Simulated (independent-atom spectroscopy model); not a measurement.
X-ray reflectivity of Ga₂O₃ / GaP / CeO₂ / InP

Model calculation of the specular X-ray reflectivity by Parratt recursion with Névot-Croce roughness and Henke factors; no beam divergence or background; θ is the grazing angle of incidence, not 2θ. Photon energy 6930.3 eV; layers from the top.

```tsv
layer	density (g/cm³)	thickness (nm)	roughness of its top (nm)
Ga₂O₃	5.52	4.27	0.61
GaP	3.79	18.6	0.35
CeO₂	6.77	12.3	0.66
InP	4.81	substrate	0.41
```

```
θ (°)  log₁₀ R
 0.08    -0.01
 0.11    -0.01
 0.14    -0.01
 0.17    -0.01
  0.2    -0.02
 0.23    -0.02
 0.26    -0.03
 0.29    -0.05
 0.32    -0.12
 0.35    -1.32
 0.38    -0.45
 0.41    -0.47
 0.44    -0.99
 0.47    -2.06
  0.5    -1.26
 0.53    -1.18
 0.56    -1.32
 0.59    -1.47
 0.62    -1.66
 0.65    -2.06
 0.68    -2.34
 0.71    -1.97
 0.74    -1.80
 0.77    -1.87
  0.8    -2.18
 0.83    -2.66
 0.86    -2.82
 0.89    -2.71
 0.92    -2.74
 0.95    -2.79
 0.98    -2.75
 1.01    -2.77
 1.04    -3.00
 1.07    -3.68
  1.1    -4.47
 1.13    -3.43
 1.16    -3.22
 1.19    -3.35
 1.22    -3.82
 1.25    -4.70
 1.28    -4.45
 1.31    -4.29
 1.34    -4.28
 1.37    -3.97
  1.4    -3.74
 1.43    -3.76
 1.46    -4.13
 1.49    -5.19
 1.52    -4.29
 1.55    -3.83
 1.58    -3.74
 1.61    -3.88
 1.64    -4.18
 1.67    -4.31
  1.7    -4.21
 1.73    -4.23
 1.76    -4.40
 1.79    -4.39
 1.82    -4.17
 1.85    -4.06
```

The reflectivity stays below one half from 0.35° on. Away from its ends the grid shows 10 minima deeper than 0.02 in log₁₀ R, and log₁₀ R is -4.1 at 1.85°.
